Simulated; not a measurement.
The relaxed structure here is a generated cell of ZrN: the first start was made by placing the elements on the sites of a structure type, and the end was not matched to a known phase here, so it may be hypothetical. Known forms of ZrN include space group No. 225.

One stationary structure of ZrN. Space group I4₁md (No. 109). Calculation: PBEsol (plane waves to 420 eV, PAW, scalar-relativistic).

```cif
data_N4Zr4
_chemical_formula_sum 'Zr4 N4'
_space_group_name_H-M_alt 'I41md'
_space_group_IT_number 109
_space_group_name_Hall 'I 4bw -2'
_cell_length_a 2.96947
_cell_length_b 2.96947
_cell_length_c 10.93044
_cell_angle_alpha 90.000
_cell_angle_beta 90.000
_cell_angle_gamma 90.000
loop_
_atom_site_label
_atom_site_type_symbol
_atom_site_symmetry_multiplicity
_atom_site_Wyckoff_symbol
_atom_site_fract_x
_atom_site_fract_y
_atom_site_fract_z
_atom_site_occupancy
Zr1 Zr 4 a 0.00000 0.00000 0.75310 1
N1 N 4 a 0.00000 0.00000 0.16290 1
```
(The calculation used a cell of 4 atoms; values per cell refer to that cell.)

```json
{
 "volume_per_atom": "12.05 Å³",
 "band_gap": "zero (metallic)",
 "Density of states at the Fermi level": "about 0.66 states/eV/atom (0.05 eV Fermi–Dirac broadening, 22×22×22 k-mesh)",
 "shortest_distances": "N–Zr 2.29 Å; Zr–Zr 2.97 Å; N–N 2.97 Å",
 "k-mesh": "22×22×22"
}
```

Band energies at high-symmetry points (eV from the Fermi level; labels of this space group; no spin-orbit coupling), from −5 eV up to 2.6 eV:

```json
[
 {"point": "Γ", "energies": "-3.71 -2.93 -2.93 -2.13 -2.13 -1.70 -1.59 2.34"},
 {"point": "X", "energies": "-3.33 -3.33 0.79 0.79"},
 {"point": "P", "energies": "-4.81 -4.81 -3.51 -3.51 0.87 0.87"},
 {"point": "N", "energies": "-3.64 -3.59 -2.72 -2.56 -1.11 0.02 2.63"},
 {"point": "M", "energies": "-4.95 -4.95 -3.42 -3.42 -2.19 -2.19 -1.55 -1.55"},
 {"point": "S", "energies": "-3.57 -3.56 -2.75 -2.69 -1.12 0.23 2.34"},
 {"point": "S0", "energies": "-3.57 -3.56 -2.75 -2.69 -1.12 0.23 2.34"},
 {"point": "R", "energies": "-3.32 -3.32 0.77 0.77"}
]
```

No spin polarisation in the result.

The run could not lose the symmetry of its start: the end is stationary, and may be a saddle point rather than a minimum.
